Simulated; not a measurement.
Relaxed candidate structures of CsSnI$_{3}$:

A. P6₃/mmc (No. 194), hP10; a = 8.548 Å, b = 8.548 Å, c = 7.602 Å, α = 90.00°, β = 90.00°, γ = 120.00°; Cs 2d (0.667, 0.333, 0.250); Sn 2a (0.000, 0.000, 0.000); I 6h (0.172, 0.344, 0.250); non-magnetic

B. R-3c, hexagonal axes (No. 167), hR10, AFLOW prototype ABC3_hR10_167_a_b_e (as in LiNbO3); a = 8.8404 Å, b = 8.8404 Å, c = 21.1522 Å, α = 90.00°, β = 90.00°, γ = 120.00°; Cs 6a (0.000, 0.000, 0.250); Sn 6b (0.000, 0.000, 0.000); I 18e (0.550, 0.550, 0.250); non-magnetic

C. P4/mmm (No. 123), tP5; a = 7.405 Å, b = 7.405 Å, c = 5.710 Å, α = 90.00°, β = 90.00°, γ = 90.00°; Cs 1a (0.000, 0.000, 0.000); I 1d (0.500, 0.500, 0.500); Sn 1c (0.500, 0.500, 0.000); I 2e (0.000, 0.500, 0.500); spin-polarised, with a small moment (about 0.2 μB) on Sn

D. R-3, hexagonal axes (No. 148), hR10; a = 8.5953 Å, b = 8.5953 Å, c = 24.9300 Å, α = 90.00°, β = 90.00°, γ = 120.00°; Sn 6c (0.000, 0.000, 0.315); I 18f (0.569, 0.010, 0.085); Cs 6c (0.000, 0.000, 0.125); non-magnetic

E. P1 (No. 1), aP10; a = 7.8347 Å, b = 8.4829 Å, c = 8.4888 Å, α = 60.29°, β = 81.18°, γ = 80.81°; close to P-1 at 0.1 Å; relaxed from structure A after small random displacements of its atoms; non-magnetic

F. P4/mmm (No. 123), tP5; a = b = 4.7439 Å, c = 11.6157 Å, α = β = γ = 90.00°; Cs 1d (0.500, 0.500, 0.500); I 2h (0.500, 0.500, 0.157); I 1b (0.000, 0.000, 0.500); Sn 1a (0.000, 0.000, 0.000); non-magnetic

### Question
Rank these by energy per atom (lowest first), as r2SCAN (plane waves to 500 eV, PAW, scalar-relativistic) gives it.

### Answer
B (reference, the lowest of the structures calculated here), E (+0.007 eV/atom), A (+0.012 eV/atom), D (+0.038 eV/atom), F (+0.56 eV/atom), C (+0.79 eV/atom)

### Question
Which candidates are metallic at this level, and what gaps do the others have?

### Answer
No gap: C, F. A: 1.88 eV (no spin-orbit coupling); B: 0.71 eV (no spin-orbit coupling); D: 3.04 eV (no spin-orbit coupling); E: 2.37 eV (no spin-orbit coupling).

 1 generated cell of layers, chains or molecules, poorly bound without dispersion, is left out. Each run could gain symmetry but not lose that of its start, so entries can be saddle points. All of these are generated cells (placed on structure types, drawn at random, substituted or restacked) that were not matched to a known phase here. Each structure is listed in the lowest spin state found for it. Static energies at zero pressure. The runs use different k-meshes, so differences are rounded accordingly. Only C kept a moment, a small one on Sn; non-magnetic ones ran without spin or lost their moments; spin orders were not searched systematically. Without spin-orbit coupling the bands of the heavy element are not split, so the gap can be far off. Gaps of cells over 8 atoms come from the SCF mesh and high-symmetry points alone.
